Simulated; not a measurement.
Problem. Ge (β-Sn type, space group No. 141) is relaxed with the unnamed program at the LDA level (PAW). What lattice parameters of the conventional cell result?

Solution. a = 5.070 Å, c = 2.784 Å.

Problem. Is it a metal or does it have a gap at this level?

Solution. No gap at this level.

Space group I4_1/amd (β-Sn type). This is a known high-pressure phase of the composition, computed here at zero pressure and temperature. The LDA relaxation kept the symmetry of its start; of distortions, only those at the zone centre were tested. Scalar-relativistic: spin–orbit coupling is off unless named, which matters more the heavier the elements.

Potentials: the later of the program's two PAW sets.
